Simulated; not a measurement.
Relaxed-ion elastic tensor of GaAs (rock salt, space group No. 225) in GPa (Voigt order), PBEsol (plane waves, PAW); density 6.44 g/cm³, 18.65 Å³ per atom.

|  | 1 | 2 | 3 | 4 | 5 | 6 |
|---|---|---|---|---|---|---|
| 1 | 161 | 42.3 | 42.3 | 0.0 | 0.0 | 0.0 |
| 2 | 42.3 | 161 | 42.3 | 0.0 | 0.0 | 0.0 |
| 3 | 42.3 | 42.3 | 161 | 0.0 | 0.0 | 0.0 |
| 4 | 0.0 | 0.0 | 0.0 | 13.8 | 0.0 | 0.0 |
| 5 | 0.0 | 0.0 | 0.0 | 0.0 | 13.8 | 0.0 |
| 6 | 0.0 | 0.0 | 0.0 | 0.0 | 0.0 | 13.8 |

Is the crystal mechanically stable?

Yes: the smallest eigenvalue of C is 13.8 GPa.

Work out the Voigt, Reuss and Hill averages.

K_V = 81.9, K_R = 81.9, K_H = 81.9; G_V = 32.1, G_R = 20.0, G_H = 26.0 GPa.

Give Young's modulus, Poisson's ratio, Pugh's ratio and the universal anisotropy index.

E = 9KG/(3K + G) = 70.6 GPa; ν = 0.36; K/G = 3.15 (ductile by the Pugh limit of 1.75); A_U = 5G_V/G_R + K_V/K_R − 6 = 3.04.

Estimate the sound speeds and the Debye temperature.

v_l = √((K + 4G/3)/ρ) = 4260 m/s, v_t = √(G/ρ) = 2010 m/s, mean 2260 m/s; Θ = (h/k)(3n/4πV)^(1/3) v_m = 254 K.

Give the Zener ratio and Young's modulus along [100], [110] and [111].

A = 2C44/(C11 − C12) = 0.23; 1/E = S11 − 2(S11 − S12 − S44/2)Γ with Γ = 0, 1/4, 1/3 gives 144, 48.0, 39.3 GPa.

Solve the Christoffel equation for the three sound speeds along [100], [110], [111].

Eigenvalues of C_ijkl n_j n_l equal ρv². In km/s, slowest first: [100] 1.47, 1.47, 5.01; [110] 1.47, 3.04, 4.24; [111] 2.62, 2.62, 3.95.

Space group Fm-3m (rock salt). The start of the workflow was typed in or built on a structure type; neither database checked (COD, Materials Project) lists it. It is not the phase usual at ambient conditions (space group No. 216). Symmetry was held in the PBEsol relaxation; of distortions, only those at the zone centre were tested. As this level gives no gap, shear constants depend on the k-mesh and smearing (Fermi–Dirac, 0.1 eV here).

Potentials: the earlier of the program's two PAW sets. The files were generated under PBE; for other functionals the program regenerates the frozen cores, and for LDA and PBEsol the local potential too.
